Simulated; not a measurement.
Here is the system:

PrP:
```xyz
2
Lattice="0.0000 2.8705 2.8705 2.8705 0.0000 2.8705 2.8705 2.8705 0.0000" Properties=species:S:1:pos:R:3 pbc="T T T"
P      0.0000     0.0000     0.0000
Pr     2.8705     2.8705     2.8705
```
Starting moments (μB, in the order of the atoms P Pr): -0.1 2.1.

This is the PBEsol-relaxed structure.

Question: All from DFT-PBEsol with PAW potentials, unless another level is named. Give the electronic character.

Answer: metallic (no gap).

Question: Give the density of states at the Fermi level.

Answer: 1.7 states/eV per atom (mean over ±0.08 eV).

Space group Fm-3m (rock salt). The workflow started from an entry of the Crystallography Open Database (COD). Its standing as an ambient phase is unchecked. The PBEsol relaxation kept the symmetry of its start; its stability against distortions is not shown here. Magnetic state: ferromagnetic, the only order run, not a proven ground state. The cell computed holds one magnetic atom, so no antiferromagnetic order was within reach. Caveat: open 4f shells can settle in a state that is not the lowest. No Hubbard U is applied. Scalar-relativistic: spin–orbit coupling is off unless named, which matters more the heavier the elements.

Potentials: the later of the program's two PAW sets.
